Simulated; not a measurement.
Formation energies at 0 K from LDA (plane waves, PAW), against the elements in the same set-up, with no fitted corrections:

```csv
phase,ΔH_f (eV/atom)
"AlPt3, Cu3Au type",-0.720
"Al2Pt, fluorite or antifluorite type",-0.912
"AlPt, CsCl type",-0.957
```

Q: Is Al3Pt2, La2O3 or Ni2Al3 type stable against these phases and the elements? Estimate its formation energy too.

A: Its ΔH_f is -1.026 eV/atom. The lowest competing mixture is 0.60 Al2Pt + 0.40 AlPt (fractions of atoms) at -0.930 eV/atom, so it lies 96 meV/atom below it and is stable within this set. The full set behind this holds at least three quarters of the ordered compounds of these elements in the selection from the Crystallography Open Database that was checked; others could change the result. AlPt's known low-temperature phase, the FeSi type, is not among the phases listed here, only the CsCl type is; adding it could only shrink the margin or leave it as it is.

Standing as an ambient phase not checked: Al3Pt2, La2O3 or Ni2Al3 type; AlPt3, Cu3Au type; AlPt, CsCl type. All cells were relaxed under the symmetry of their starts (and spin orders); stability against distortions was not tested throughout. Rows with no word on spin ran without spin polarisation. Spin–orbit coupling is left out wherever it is not named.

Potentials: the later of the program's two PAW sets.

Formation energies count from the lowest solids of the elements computed at the same level, not from gases.
